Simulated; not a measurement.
Bi2Pt:
```
Bi2Pt
1.0
    6.57850     0.00000     0.00000
   -3.28925     5.69715     0.00000
    0.00000     0.00000     6.13187
Bi Pt
6 3
Direct
  0.00000   0.00000   0.34977
  0.66667   0.33333   0.21641
  0.33333   0.66667   0.21641
  0.60722   0.00000   0.72576
  0.00000   0.60722   0.72576
  0.39278   0.39278   0.72576
  0.25907   0.00000   0.99947
  0.00000   0.25907   0.99947
  0.74093   0.74093   0.99947
```

Relaxed with PBEsol. Special points in fractions of this cell's reciprocal vectors: Γ (0.000, 0.000, 0.000); M (0.500, 0.000, 0.000); K (0.333, 0.333, 0.000); A (0.000, 0.000, 0.500); L (0.500, 0.000, 0.500); H (0.333, 0.333, 0.500); H2 (0.333, 0.333, -0.500).

Task: List the band energies nearest the Fermi level at these points for PBEsol in a plane-wave PAW code.

Result: In eV from the Fermi level; about four levels below and three above (degenerate sets whole), none deeper than 8.9 eV; points with the same levels are listed once.

```json
[
 {"k": "Γ", "below": "-0.97 -0.97 -0.59 -0.59", "above": "0.24 0.24 0.67 0.67"},
 {"k": "M", "below": "-1.79 -1.46 -0.94 -0.56", "above": "0.04 0.22 1.22"},
 {"k": "K", "below": "-1.91 -1.91 -1.02 -0.71 -0.71", "above": "0.44 0.44 0.73"},
 {"k": "A", "below": "-1.53 -1.53 -1.21 -0.78", "above": "2.24 2.51 2.51"},
 {"k": "L", "below": "-2.04 -1.22 -1.16 -0.52", "above": "0.00 0.09 0.27"},
 {"k": "H", "below": "-1.82 -1.82 -0.07 -0.07 -0.01", "above": "0.93 0.93 1.45"}
]
```

Space group P31m. The workflow started from a Materials Project entry (that database holds measured and hypothetical structures alike); the Crystallography Open Database copy checked does not list it. COD files the formula under space group No. 205, so this cell is another polymorph or a model. Its standing as an ambient phase is unchecked. The cell was relaxed with PBEsol under the symmetry of its start; of distortions, only those at the zone centre were tested. The run is not spin-polarised. Scalar-relativistic: spin–orbit coupling is off unless named, which matters more the heavier the elements.

Potentials: the later of the program's two PAW sets.
